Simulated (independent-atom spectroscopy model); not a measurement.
Calculated from tabulated bound coherent scattering lengths (real part) and cross sections, with absorption scaled as 1/v; nuclear scattering only. The tabulated length and coherent cross section of Ho come from different measurements.

Q: Work out the neutron scattering length density of HoTe (density 8.68 g/cm³).

A: With a formula mass of 292.5 g/mol there are N = 0.01787 formula units per Å³; 1 fm = 10⁻⁵ Å.

```
element  atoms  b (fm)  atoms × b
     Ho      1   8.440       8.44
     Te      1   5.680       5.68
```

The sum is 14.12 fm, so ρ = NΣb = 2.52 × 10⁻⁶ Å⁻², and total reflection ends at q = 4√(πρ) = 0.0113 Å⁻¹.
